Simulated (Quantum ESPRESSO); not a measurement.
Field gradients of K2LiAlF6 from the PAW reconstruction of the field gradient on a scalar-relativistic PBE ground state (a modified build of Quantum ESPRESSO, JTH datasets). The input of pw.x:

```
&CONTROL
  calculation = 'scf'
  prefix = 'x'
  pseudo_dir = './pseudo'
  outdir = './out'
  tprnfor = .true.
/
&SYSTEM
  ibrav = 0
  nat = 10
  ntyp = 4
  ecutwfc = 45
  ecutrho = 180
  occupations = 'fixed'
  nbnd = 37
/
&ELECTRONS
  conv_thr = 1e-11
/
ATOMIC_SPECIES
K 39.098 K.GGA_PBE-JTH.UPF
Li 6.940 Li.GGA_PBE-JTH.UPF
Al 26.982 Al.GGA_PBE-JTH.UPF
F 18.998 F.GGA_PBE-JTH.UPF
CELL_PARAMETERS angstrom
    0.000000000000     3.989335000000     3.989335000000
    3.989335000000     0.000000000000     3.989335000000
    3.989335000000     3.989335000000     0.000000000000
ATOMIC_POSITIONS crystal
K      0.750000000000     0.750000000000     0.750000000000
K      0.250000000000     0.250000000000     0.250000000000
Li     0.500000000000     0.500000000000     0.500000000000
Al     0.000000000000    -0.000000000000     0.000000000000
F      0.768780000000     0.231220000000     0.231220000000
F      0.231220000000     0.768780000000     0.768780000000
F      0.231220000000     0.768780000000     0.231220000000
F      0.768780000000     0.231220000000     0.768780000000
F      0.231220000000     0.231220000000     0.768780000000
F      0.768780000000     0.768780000000     0.231220000000
K_POINTS automatic
5 5 5 0 0 0
```
The geometry is a computed Materials Project entry, not a measured one. It is K2LiAlF6 in Fm-3m; whether this form has been observed was not checked. Stability against distortions was not tested.

Vzz is the sum of three terms, each taken along its main axis: the smooth valence density, the ions (nucleus and frozen core) with the augmentation charges of all other spheres, and the all-electron minus smooth density in the atom's own sphere. The split hangs on the datasets.  Cores are frozen. Against all-electron runs on small test molecules, this scheme's |Vzz| missed by −6 to +4 % (−29 % in KF) on F.

```csv
site,smooth valence density,ions and other spheres,own sphere,Vzz (a.u.)
"F (atoms 5, 6, 7, 8, 9, 10)",-0.013,0.145,(withheld),(withheld)
```

### Question
Complete the blanks.

### Answer

- F (atoms 5, 6, 7, 8, 9, 10), own sphere: 0.630
- F (atoms 5, 6, 7, 8, 9, 10), Vzz (a.u.): 0.762
